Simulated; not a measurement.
An input (plane waves, PAW) for AcS in the zincblende structure that has something wrong with it:

```yaml
crystal:
  lattice:
    - [0.0, 3.3832390213, 3.3832390213]
    - [3.3832390213, 0.0, 3.3832390213]
    - [3.3832390213, 3.3832390213, 0.0]
  atoms:
    - { symbol: Xx, position: [0.0, 0.0, 0.0] }
    - { symbol: S, position: [0.25, 0.25, 0.25] }
basis:
  ecutwfc: 600
  ecutrho_ratio: 5
kpoints:
  mp_grid: { grid: [10, 10, 10] }
hamiltonian:
  xc: pbe
scf:
  occupations: { method: gaussian, width: 0.05 }
  max_iter: 80
output:
  forces: true
  stress: true
```

Launched as:
```sh
dft run input.yaml --threads 2 --pin off --max-ram 3072MiB --backend cpu --events-out ev --progress --plain --runs-dir out
```

**Question.** What is wrong with it?

**Answer.** An unknown element. Against the sound input: crystal.atoms[0].symbol: "Ac" → "Xx" (the cap on iterations is only a precaution).

What the program printed:

```
Error: YAML parse error: error: line 7 column 17: `Xx` is not an element symbol (H … Og, case-exact)
```

The input was refused before any iteration. It ran for 0.02 s on 2 threads of Arm Neoverse V1, with other jobs on the host, peak memory 0.02 GiB. The run before the change (PBE, 600 eV, 10×10×10 mesh) gave:

```tsv
run	P (GPa)	gap on the mesh (eV)	cell moment (μB)	largest force component (eV/Å)
sound	0.0	metal	–	0.000
```

This is a trial structure made by placing the elements on a prototype's sites, so it needn't be the stable form.

Of that run: The cell is a metal with an odd number of electrons, and spin polarisation wasn't tried.
